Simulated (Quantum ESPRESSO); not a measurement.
## Electric field gradients in BaAlSiH

```xyz
4
Lattice="4.3342 0.0000 0.0000 -2.1671 3.7536 0.0000 0.0000 0.0000 5.2626" Properties=species:S:1:pos:R:3 pbc="T T T"
Ba     0.0000     0.0000     0.0023
Al     2.1671     1.2512     2.4484
Si     0.0000     2.5024     2.8539
H      2.1671     1.2512     0.7100
```
The cell comes from the Materials Project (a computed structure). It is BaAlSiH in P3m1; whether this form has been observed was not checked. Stability against distortions was not tested.

Computed: field gradients by PBE PAW (JTH datasets; density from pw.x of a modified build of Quantum ESPRESSO, gradients reconstructed from it by a script), 30 Ha, k-mesh 6×6×4 through Γ.

```json
[
 {"site": "Ba (atom 1)", "site symmetry": "3m", "Vzz (a.u.)": "0.366", "η_Q": "0.00", "∣C_Q∣ (MHz)": "21.0 (¹³⁷Ba)"},
 {"site": "Al (atom 2)", "site symmetry": "3m", "Vzz (a.u.)": "0.125", "η_Q": "0.00", "∣C_Q∣ (MHz)": "4.32 (²⁷Al)"},
 {"site": "Si (atom 3)", "site symmetry": "3m", "Vzz (a.u.)": "-0.133", "η_Q": "0.00", "∣C_Q∣ (MHz)": "–"},
 {"site": "H (atom 4)", "site symmetry": "3m", "Vzz (a.u.)": "0.048", "η_Q": "0.00", "∣C_Q∣ (MHz)": "0.032 (²H)"}
]
```

Quadrupole moments taken as inputs (sizes, barn, from the tables of PySCF and pymatgen): ¹³⁷Ba 0.245, ²⁷Al 0.1466, ²H 0.00286.

Principal values are ordered |Vxx| ≤ |Vyy| ≤ |Vzz|, η = (Vxx − Vyy)/Vzz, and C_Q = eQVzz/h is given by its size. Cores are frozen. Against all-electron runs on small test molecules, this scheme's |Vzz| missed by −7 % on Al, −6 % on Si, −3 to +1 % on H. Ba had no test against all-electron runs. Spin–orbit coupling is left out, a limit on Ba. Static lattice: thermal averaging is not included.
